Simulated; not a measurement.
SrTe (rock salt, space group No. 225) at seven volumes, plane-wave PAW PBEsol, scaled uniformly. One row is withheld.

```tsv
V (Å³/atom)	P (GPa)
32.806	4.11
33.887	2.52
34.969	1.16
36.050	0.00
37.132	-0.99
38.213	?
39.295	-2.56
```

Question: Fit the shown pressures and predict the withheld one.

Answer: P = (3/2)B₀(x^(7/2) − x^(5/2))[1 + (3/4)(B′ − 4)(x − 1)] with x = (V₀/V)^(2/3). Least squares on the six rows gives V₀ = 36.051 Å³/atom, B₀ = 35.7 GPa, B′ = 4.24. At V = 38.213, x = 0.9619 and P = -1.84 GPa. The run itself gave -1.84 GPa.

Space group Fm-3m (rock salt). Symmetry was held in the PBEsol relaxation. Scalar-relativistic: spin–orbit coupling is off unless named, which matters more the heavier the elements.

Potentials: the later of the program's two PAW sets.
